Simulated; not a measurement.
# How the vibrations of Te3W change with volume

Computed with an electronic-structure code, DFT PBE, scalar-relativistic, plane waves, PAW. Settings: 420 eV plane-wave cutoff, Γ-centred 8×8×8 mesh, Fermi-Dirac smearing of 0.15 eV. No spin polarisation. Phonons by linear response, acoustic sum rule imposed.

The cell, relaxed at this level:
Space group Pm-3m (No. 221). a = 5.369 Å, b = 5.369 Å, c = 5.369 Å, α = 90.00°, β = 90.00°, γ = 90.00°
| atom | site | symmetry | x | y | z |
| --- | --- | --- | --- | --- | --- |
| Te | 3d | 4/mm.m | 0.0000 | 0.0000 | 0.5000 |
| W | 1a | m-3m | 0.0000 | 0.0000 | 0.0000 |

Its imaginary modes show that this cell, built by swapping an element in a database structure, isn't a minimum of the energy. In a metal, frequencies depend on the k mesh and the smearing, soft modes most. Spin–orbit coupling is left out, which can shift energies with elements as heavy as these.

Cells at 0.98 and 1.02 times the equilibrium volume were relaxed in shape and atoms as far as symmetry leaves them free; γ = −d ln ν / d ln V, modes matched by rank.

(1) Give the optical frequencies at Γ (cm⁻¹) at the three volumes and the mode Grüneisen parameters.

(2) What pressures hold the two strained cells, and what bulk modulus follows?

## Answers

(1)
| 0.98 V | V | 1.02 V | γ | degeneracy |
| --- | --- | --- | --- | --- |
| 77i | 78i | 79i | – | 3 |
| 37i | 35i | 33i | – | 3 |
| 184 | 170 | 157 | 3.85 | 3 |

i marks imaginary modes: the cell is unstable against these displacements at all three volumes, and γ isn't given for them.

(2) 1.13 GPa at 0.98 V and -1.01 GPa at 1.02 V, so B = −dP/d ln V ≈ 54 GPa.

Wall-clock times, where recorded: PBE single point (2 runs, 4 atoms), 5.6 to 7 s each on 2 threads of Intel Xeon Platinum 8259CL (Skylake/Cascade Lake); PBE cell relaxation (4 atoms), 14 s on 2 threads of Intel Xeon 6975P-C (Granite Rapids); PBE phonon run (3 runs), 2.3 to 3 min each on 2 threads of Intel Xeon Platinum 8259CL (Skylake/Cascade Lake). Each time covers all that its run computed. The hosts were shared, and the program was a development build.
